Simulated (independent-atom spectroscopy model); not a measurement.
# X-ray reflectivity of La₂O₃ / Nb / Si

Model calculation of the specular X-ray reflectivity by Parratt recursion with Névot-Croce roughness and Henke factors; no beam divergence or background; θ is the grazing angle of incidence, not 2θ. Photon energy 17479.3 eV; layers from the top.

```
layer  density (g/cm³)  thickness (nm)  roughness of its top (nm)
La₂O₃             5.65            25.1                       0.13
   Nb             7.76            37.6                       0.14
   Si             2.33       substrate                       0.48
```

(θ (°), log₁₀ R): (0.060, -0.01), (0.070, -0.02), (0.080, -0.02), (0.090, -0.03), (0.100, -0.03), (0.110, -0.04), (0.120, -0.05), (0.130, -0.06), (0.140, -0.10), (0.150, -0.25), (0.160, -0.87), (0.170, -0.27), (0.180, -0.92), (0.190, -1.98), (0.200, -1.21), (0.210, -1.34), (0.220, -1.05), (0.230, -2.47), (0.240, -1.54), (0.250, -2.76), (0.260, -1.72), (0.270, -1.79), (0.280, -2.38), (0.290, -1.69), (0.300, -2.12), (0.310, -2.94), (0.320, -2.23), (0.330, -3.59), (0.340, -2.23), (0.350, -2.07), (0.360, -2.88), (0.370, -2.55), (0.380, -2.45), (0.390, -4.20), (0.400, -2.68), (0.410, -2.63), (0.420, -3.42), (0.430, -2.58), (0.440, -2.55), (0.450, -3.60)

The reflectivity stays below one half from 0.18° on. Away from its ends the grid shows 11 minima deeper than 0.02 in log₁₀ R, and log₁₀ R is -3.6 at 0.45°. Above the critical angle this step would barely resolve the fastest fringes.
